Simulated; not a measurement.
Monolayer Hf2CF2 (M2XT2 MXene (fcc sites)-type, P-3m1 in the vacuum cell, 5 atoms) under equal strain ε along x and y, atoms relaxed, r²SCAN+D4 (plane waves, PAW). Strained cells keep size and symmetry, so buckling is not allowed; words on stability below refer to the unstrained layer.

```
ε (%)  tension xx (N/m)
-----  ----------------
-4                -9.89
-2                -5.30
0                  0.00
2                     ?
4                  8.89
```

**Question.** Fit the shown tensions and predict the withheld one.

**Answer.** A parabola gives σ = -0.21 + 236.5ε + (-203)ε² N/m, whose slope estimates C11 + C12. At ε = 0.02 that is 4.44 N/m. The run itself gave 4.77 N/m.

The layer was typed in or built on a layer type; whether it exists free-standing was not checked. The cell was relaxed with r²SCAN+D4 under the symmetry of its start; whether a distortion lowers the energy is not shown. No spin polarisation was allowed. Spin–orbit coupling is left out wherever it is not named.

Potentials: the later of the program's two PAW sets.
